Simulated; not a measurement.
Level of theory: DFT PBE, scalar-relativistic, plane waves, PAW. Settings: cutoff 420 eV, Γ-centred meshes spaced at most about 0.3 Å⁻¹, and about 0.25 Å⁻¹ or finer for metals (2π included), Gaussian smearing. No spin polarisation.

These are static total energies at zero pressure.

Two forms of Cr2SiC were relaxed alike.

1.

```
CELL_PARAMETERS angstrom
4.18882 0.00000 0.00000
-2.09441 3.62763 0.00000
0.00000 0.00000 3.65850
ATOMIC_POSITIONS crystal
Cr 0.33333 0.66667 0.50000
Cr 0.66667 0.33333 0.50000
Si 0.00000 0.00000 0.50000
C 0.00000 0.00000 0.00000
```

2.

```
CELL_PARAMETERS angstrom
2.73499 0.00000 0.00000
0.00000 2.73499 0.00000
0.00000 0.00000 6.02999
ATOMIC_POSITIONS crystal
Cr 0.50000 0.50000 0.45092
Cr 0.50000 0.50000 0.12198
Si 0.00000 0.00000 0.70284
C 0.00000 0.00000 0.01500
```

Question: Which would you expect to be lower, and how large is the difference?

Answer: Cell 2 is lower, by 1.34 eV/atom. Cell 1 has space group P6/mmm (No. 191), 13.9 Å³/atom and no gap on its mesh; cell 2 has space group P4mm (No. 99), 11.3 Å³/atom and no gap. Counting Cr or Si atoms around C (for each partner element, those within 1.25 times its shortest distance or 1.15 times the sum of covalent radii, where it is the nearest in units of that sum or under 1.3), cell 1 has C 2 and cell 2 has C 5. The denser one is the lower, and pressure would at first widen the difference. Even the lower one lies +0.25 eV/atom against the reference forms of the elements (uncorrected), so neither is stable at this level. In cell 1, around Cr lie 3 Cr at 2.42 Å and 3 Si at 2.42 Å; around Si lie 2 C at 1.83 Å and 6 Cr at 2.42 Å; around C lie 2 Si at 1.83 Å. In cell 2, Cr on its first site is surrounded by 1 Cr at 1.98 Å and 4 Si at 2.46 Å; Si is surrounded by 1 C at 1.88 Å and 4 Cr at 2.46 Å; C has 1 Si at 1.88 Å and 4 Cr at 2.04 Å; 1 more site not described. Both come from invented guesses.

Cells relaxed within their symmetry can be saddle points.
